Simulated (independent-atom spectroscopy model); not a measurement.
# X-ray reflectivity of Rh / SiO₂

Calculated: specular X-ray reflectivity by Parratt recursion with Névot-Croce roughness and Henke factors; no beam divergence or background; θ is the grazing angle of incidence, not 2θ. Photon energy 8047.8 eV; layers from the top.

```
layer  density (g/cm³)  thickness (nm)  roughness of its top (nm)
   Rh            10.97              33                       0.69
 SiO₂              2.2       substrate                       0.15
```

```
θ (°)  log₁₀ R
 0.08    -0.01
 0.11    -0.02
 0.14    -0.02
 0.17    -0.03
  0.2    -0.04
 0.23    -0.04
 0.26    -0.05
 0.29    -0.06
 0.32    -0.07
 0.35    -0.09
 0.38    -0.11
 0.41    -0.16
 0.44    -0.27
 0.47    -0.62
  0.5    -0.80
 0.53    -1.24
 0.56    -1.06
 0.59    -1.58
 0.62    -1.63
 0.65    -1.41
 0.68    -1.90
 0.71    -2.27
 0.74    -1.75
 0.77    -1.91
  0.8    -2.86
 0.83    -2.33
 0.86    -2.04
 0.89    -2.37
 0.92    -3.66
 0.95    -2.53
 0.98    -2.32
 1.01    -2.71
 1.04    -4.44
 1.07    -2.80
  1.1    -2.59
 1.13    -2.94
 1.16    -5.72
 1.19    -3.11
 1.22    -2.83
 1.25    -3.10
 1.28    -4.57
 1.31    -3.46
 1.34    -3.07
 1.37    -3.23
  1.4    -4.15
 1.43    -3.86
 1.46    -3.32
 1.49    -3.36
 1.52    -3.96
 1.55    -4.26
```

The reflectivity stays below one half from 0.47° on. Away from its ends the grid shows 9 minima deeper than 0.02 in log₁₀ R, and log₁₀ R is -4.3 at 1.55°.
